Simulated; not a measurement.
## Tc: stiffness from a series of strains

```xyz
2
Lattice="2.7400 0.0000 0.0000 -1.3700 2.3729 0.0000 0.0000 0.0000 4.3980" Properties=species:S:1:pos:R:3 pbc="T T T"
Tc    0.0000    1.5819    1.0995
Tc    1.3700    0.7910    3.2985
```

Atoms are numbered in the order listed.

The conventional cell has a = 2.740 Å, b = 2.740 Å, c = 4.398 Å, α = 90.00°, β = 90.00°, γ = 120.00°. Around Tc (atom 1) lie 12 Tc at 2.71 to 2.74 Å.

The geometry is COD entry 1541062, unchecked; take it as a test cell.

Method: DFT, LDA, all-electron LAPW, scalar-relativistic.

Numerical set-up: a Γ-centred 17×17×9 k mesh, Fermi–Dirac smearing of 0.08 eV, basis error target 1 meV/atom, no spin polarisation.

The strain is applied along the Cartesian axes of the cell as listed (the other components stay zero). Fractional coordinates are held (clamped ions).

σ is the change of stress from the unstrained cell, whose pressure is -11.68 GPa (positive in compression); in σ tension is positive, so slopes are stress–strain coefficients at that pressure. In a metal the k mesh adds noise.

Only quantities that a quadratic follows smoothly over the whole series are listed; rougher ones are left out.

```
εxx = εyy  σzz (GPa)  σxx (GPa)
  -0.0200      -7.68     -15.58
  -0.0100      -3.71      -7.31
   0.0000       0.00       0.00
   0.0200       6.54      12.15
```

Question: Fit the series and read off the stiffness at zero strain.

Answer: Least-squares fits y = p0 + p1 x + p2 x² to the rows give σzz (GPa): p1 = 356, p2 = -1400; σxx (GPa): p1 = 693, p2 = -4300. So C13 + C23 = 356 GPa and C11 + C12 = 693 GPa, for these axes.

Question: One run, at εxx = εyy = 0.0100, is withheld. Predict its row.

Answer: The fits give 3.41, 6.52; the run gave 3.42, 6.45.

Cost: 5 timed runs behind this (inputs of 2 atoms) needed 44 to 50 s of wall time each (median 45 s), on one thread of Intel Xeon Platinum 8375C (Ice Lake). Launch command: `dft run input.yaml --threads 1 --pin off --max-ram 3072MiB --backend cpu --events-out ev --progress --plain --runs-dir out`. The hosts were shared, so the times are rough. The program was a development build.
